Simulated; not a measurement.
Te (trigonal Se type), relaxed and computed with several functionals (plane waves, PAW).

| functional | a (Å) | c (Å) | V (Å³/atom) | gap (eV) | B₀ by P(V) fit (GPa) |
|---|---|---|---|---|---|
| r²SCAN | 4.625 | 5.903 | 36.45 | 0.55 | 12.6 |
| PBE | 4.525 | 5.951 | 35.17 | 0.21 | 17.2 |
| PBEsol | 4.317 | 5.957 | 32.05 | none | 32.0 |
| PBE+D3(BJ) | 4.314 | 5.973 | 32.10 | none | 32.6 |
| r²SCAN+D4 | 4.517 | 5.923 | 34.90 | 0.41 | 17.2 |
| LDA | 4.278 | 5.927 | 31.32 | none | 36.6 |

Weakly bound layers, chains or molecules computed without a dispersion correction, so cells and soft constants are ill determined: Te, trigonal Se type with r²SCAN; Te, trigonal Se type with PBE; Te, trigonal Se type with PBEsol; Te, trigonal Se type with LDA. All cells were relaxed under the symmetry of their starts (and spin orders); stability against distortions was not tested throughout. Spin–orbit coupling is left out wherever it is not named.

Potentials: the later of the program's two PAW sets.

The program is a plane-wave DFT code.
